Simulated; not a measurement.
## RbSr2Ta3O10 single point

Input file of the program:

```yaml
crystal:
  lattice:
    - [3.845276, -0.003412, -0.007601]
    - [-0.003412, 3.849871, 0.021376]
    - [-0.030288, 0.085176, 15.382141]
  atoms:
    - { symbol: O, position: [0.99909, 0.507725, 0.255185] }
    - { symbol: O, position: [0.497749, 0.998393, 0.256561] }
    - { symbol: O, position: [0.000636, 0.502744, 0.743857] }
    - { symbol: O, position: [0.5034, 0.99758, 0.743172] }
    - { symbol: Sr, position: [0.511343, 0.506006, 0.143591] }
    - { symbol: Sr, position: [0.500342, 0.492696, 0.857088] }
    - { symbol: O, position: [0.994476, 0.997574, 0.39801] }
    - { symbol: O, position: [0.997108, 0.998685, 0.603468] }
    - { symbol: Rb, position: [0.498127, 0.500779, 0.499861] }
    - { symbol: Ta, position: [0.000426, 0.998376, 0.282606] }
    - { symbol: Ta, position: [0.993253, 0.998474, 0.71899] }
    - { symbol: O, position: [0.997518, 0.003591, 0.127939] }
    - { symbol: O, position: [0.999018, 0.999703, 0.871942] }
    - { symbol: O, position: [0.996312, 0.507115, 0.000451] }
    - { symbol: O, position: [0.49579, 0.995765, 0.997372] }
    - { symbol: Ta, position: [0.998077, 0.000955, 5.3e-05] }
kpoints:
  mp_grid: { grid: [5, 5, 2], shift: [0.5, 0.0, 0.0] }
magnetization:
  spin_polarized: false
scf:
  occupations: { method: fermi_dirac }
  lower_state_search: "off"
  max_iter: 200
hamiltonian:
  pseudopotentials: { kind: paw }
  xc: pbe
basis:
  ecutwfc: 420
  fft_grid_basis: typed
output:
  forces: true
  stress: true
  eigenvalues: true
  populations: true
  elf: true
  write_potential: true
  volumetric_format: npy
  dos:
    e_range: [-12, 8]
    de: 0.05
    projected: { site_lists: { O: [O], Rb: [Rb], Sr: [Sr], Ta: [Ta] } }
  write_density: true
checkpoint:
  read: saved_state
```

Command:

```sh
dft run input.yaml --threads 2 --pin off --max-ram 2560MiB --backend cpu --events-out ev --progress --plain --runs-dir out
```

The run starts from an earlier solution of this cell. 

Parts of the output:

```
Pseudopotentials: kind: paw
Pseudopotential: O, paw, valence charge 6, recommended cutoff 420 eV (normal), O.paw
Pseudopotential: Sr, paw, valence charge 10, recommended cutoff 420 eV (normal), Sr.paw
Pseudopotential: Rb, paw, valence charge 9, recommended cutoff 420 eV (normal), Rb.paw
Pseudopotential: Ta, paw, valence charge 13, recommended cutoff 420 eV (normal), Ta.paw
Functional definition: PBE
  exchange = pbe_x(kappa = kappa, mu = beta*pi^2/3)
  correlation = pbe_c(beta = beta)
Crystal: 16 atoms, lattice volume = 227.706 Å³
Basis set: ecut = 420 eV, 4497 PW (Γ), exchange–correlation on 54×54×216 points (8 copies of the dense FFT grid, shifted against one another)
Bands: 80, of which v1, the nominal top of the filled ones, is band 64 counted from 1 (63 counted from 0)
Symmetry: 1 space group operations
Space group: P1 (ITA 1), of the structure as read, at distance tolerance 6.1e-5 Å
k-points: 26 of 50 (time reversal used)
Initial density: read from a saved state, or passed on in memory by an earlier SCF of this step, an earlier step, the calling program or the single point that the run made first
Functional: x = pbe(κ = 0.804, μ = 0.2195), c = pbe(β = 0.0667)
SCF iter   1: F=—  Δρ=7.55e-4  dr2=2.01e-3  defer=1
SCF iter   2: F=—  Δρ=4.66e-4  dr2=3.51e-4
SCF iter   3: F=—  Δρ=2.15e-4  dr2=1.51e-4
SCF iter   4: F=—  Δρ=5.61e-5  dr2=8.10e-6
SCF iter   5: F=—  Δρ=4.18e-5  dr2=2.84e-6
SCF iter   6: F=—  Δρ=1.32e-5  dr2=1.93e-7
SCF iter   7: F=-45848.1754 eV  Δρ=4.22e-6  dr2=3.75e-8
Free energy (F): -45848.1754 eV
Harris-Foulkes:  -45848.1754 eV  (|F-HF|=1.74e-8)
Internal energy: -45848.1753 eV  (E = F + TS)
E sigma→0 (E₀):  -45848.1753 eV
Entropy (-TS):    0.0000 eV (-0.001 meV/atom)
Fermi energy:    9.2670 eV
--- Per-component energies (eV) ---
  E_band       = -848.6151
  E_kinetic    = 3551.1498
  E_local      = -12300.9985  (includes V_loc(G=0)·N_el)
  E_nonlocal   = 1104.7866
  E_hartree    = 4820.7692
  E_xc         = -1878.6648
  E_vxc        = -2025.1546  (∫ρ·V_xc dr)
  E_paw        = -34782.8517  (= ΣΔE_a)
  E_vpaw       = -819.9598  (= ΣTr[D̂ρ^β])
  E_aug_tail   = 0.0248  (compensation charges beyond the density's cutoff)
  E_ewald      = -6362.3908
  E_smearing   =  0.0000  (= −TS)
--- Forces (eV/Å), atoms counted from 1 ---
  atom   1  O      0.0260    -0.7537    -0.2969
  atom   2  O      0.2040     0.2052    -0.4418
  atom   3  O      0.1087    -0.4411     0.5926
  atom   4  O     -0.7110     0.1186     0.6630
  atom   5  Sr    -0.2369    -0.0420     0.2409
  atom   6  Sr    -0.0272     0.1178    -0.3811
  atom   7  O      0.0641    -0.0145     0.5946
  atom   8  O     -0.0185     0.0761    -0.7439
  atom   9  Rb    -0.0025    -0.0040     0.0918
  atom  10  Ta    -0.0972     0.4587     0.8909
  atom  11  Ta     0.5644     0.2688    -1.3019
  atom  12  O     -0.0027     0.0698    -0.3713
  atom  13  O     -0.0134     0.1632     0.4046
  atom  14  O     -0.0706    -0.8221     0.0510
  atom  15  O      0.2544     0.1714     0.1582
  atom  16  Ta    -0.0416     0.4278    -0.1508
--- Stress (GPa, compression-positive) ---
       14.4896       0.1276       0.3393
        0.1276      13.7932      -0.7785
        0.3393      -0.7785       7.2096
  P = ⅓ Tr σ = 11.8308 GPa (118.308 kbar)
--- Löwdin populations: 16 sites ---
  site symbol       q [e]
     0      O      6.8189
     1      O      6.8129
     2      O      6.8147
     3      O      6.8086
     4     Sr      8.2685
     5     Sr      8.2680
     6      O      6.6957
     7      O      6.7036
     8     Rb      8.1758
     9     Ta     11.3936
    10     Ta     11.4011
    11      O      6.9390
    12      O      6.9365
    13      O      6.7795
    14      O      6.7784
    15     Ta     11.4990
  spilling = 0.0071 (of n_electrons = 128.0000)
```

Origin: a cell with some sites substituted, so it need not be a known compound.

It took 73 s on 2 threads of Arm Neoverse N1, with other jobs on the host, peak memory 0.7 GiB, starting from a saved density.
